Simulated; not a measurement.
**Sb₃P₂W and its competing phases**

The calculation used an electronic-structure code, DFT PBE, scalar-relativistic, plane waves, PAW. All cells share a 420 eV cutoff and Γ-centred k meshes spaced at most about 0.3 Å⁻¹ (about 0.25 or finer for metals, 2π included). No spin polarisation.

Formation energies are uncorrected and refer to the elements' standard structures at the same level. The references include black phosphorus.

Temperature and zero-point effects are left out. These runs have no spin–orbit coupling, which can matter for Sb and W. The reference form of P is held partly by dispersion forces, which this level lacks.

The competitors are the elements and 5 reference phases of this chemical system (from databases or known types: P2W, PW, PW3, SbP, SbW), relaxed at the same level; other known phases may be missing.

The candidate was reached from: random cell.

```cif
data_structure
_symmetry_space_group_name_H-M 'P 1'
_symmetry_Int_Tables_number 1
_cell_length_a 5.1300
_cell_length_b 5.1300
_cell_length_c 5.5121
_cell_angle_alpha 90.000
_cell_angle_beta 90.000
_cell_angle_gamma 120.000
_cell_volume 125.63
loop_
_atom_site_label
_atom_site_type_symbol
_atom_site_fract_x
_atom_site_fract_y
_atom_site_fract_z
_atom_site_occupancy
Sb1 Sb 0.00000 0.00000 0.00000 1
Sb2 Sb 0.33333 0.66667 0.50000 1
Sb3 Sb 0.66667 0.33333 0.50000 1
P1 P 0.33333 0.66667 0.00000 1
P2 P 0.66667 0.33333 0.00000 1
W1 W 0.00000 0.00000 0.50000 1
```

Question: Is it stable, and against what?

Answer: Not stable. Its formation energy is 0.605 eV/atom. The lowest competing mixture at this composition is this:

| phase | space group | source | share of atoms | ΔE_f (eV/atom) |
| --- | --- | --- | --- | --- |
| Sb | - | element | 0.5000 | -0.0015 |
| P2W | Cmc2_1 (No. 36) | COD | 0.5000 | -0.406 |

The lowest database cell of Sb (-0.0015) lies slightly below the reference, hence the non-zero entry.

The mixture lies at -0.204 eV/atom, and the candidate lies 0.81 eV/atom above it. The candidate matches no cell in the subsets of the Crystallography Open Database and the Materials Project at hand. A phase this far over the hull is unlikely to be made. It holds Sb–Sb nets (shortest 2.96 Å).
